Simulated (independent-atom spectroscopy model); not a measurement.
# Microprobe k-ratios of InH₃O₃

Material: InH₃O₃, density 4.369 g/cm³ (from a DFT-relaxed cell). k-ratios are calculated against notional pure-element standards by Monte Carlo with 8000 tracks; absorption is included, secondary fluorescence is not, and H to Be give no line. Absorption of lines under 1 keV comes from tables that are poor there, so their k-ratios are uncertain by tens of per cent; lines near an edge of the matrix are ill-defined too.

Beam 10 keV at normal incidence, take-off angle 40°.

| line | mass share (%) | k-ratio | k / mass fraction | escaping fraction | mean depth (nm) |
| --- | --- | --- | --- | --- | --- |
| In Lα | 69.2 | 0.577 | 0.83 | 0.96 | 160 |
| O Kα | 28.9 | 0.115 | 0.40 | 0.27 | 200 |

Run: 0.33 s of CPU time on 1 thread of Intel(R) Xeon(R) Processor @ 2.60GHz (shared host), peak memory 0.87 GiB. The time includes the standards where they had not yet been cached.
